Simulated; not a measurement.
LiF in space group P6_3/mmc (No. 194; Li on 2d, F on 2c) under volume change, PBE in a plane-wave PAW code, shape and atoms relaxed at each volume.

```csv
V (Å³/atom),E − E(relaxed) (meV/atom),P (GPa),gap on the k-mesh (eV)
8.944,?,?,?
9.239,6.9,3.94,7.86
9.533,1.6,1.82,7.69
9.828,0.0,0.01,7.54
10.123,1.5,-1.55,7.39
10.418,?,?,?
10.713,12.0,-4.03,7.11
```

Task: Some entries are withheld; supply them.

Result: 
- 10.418, E − E(relaxed) (meV/atom): 5.6
- 10.418, P (GPa): -2.89
- 10.418, gap on the k-mesh (eV): 7.25
- 8.944, E − E(relaxed) (meV/atom): 16.4
- 8.944, P (GPa): 6.41
- 8.944, gap on the k-mesh (eV): 8.03

Task: What does a third-order Birch–Murnaghan fit give for V₀, B₀ and B′?

Result: V₀ = 9.83 Å³/atom, B₀ = 55.9 GPa, B′ = 4.1.

Task: How does the gap respond to pressure near equilibrium?

Result: dE_g/d ln V ≈ -5.1 eV, so dE_g/dP = −(dE_g/d ln V)/B₀ ≈ 91 meV/GPa (for the gap sampled on this mesh).

The start of the workflow was typed in or built on a structure type; neither database checked (COD, Materials Project) lists it. It is not the phase usual at ambient conditions (space group No. 225). The cell was relaxed with PBE under the symmetry of its start; its stability against distortions is not shown here.

Potentials: the later of the program's two PAW sets.
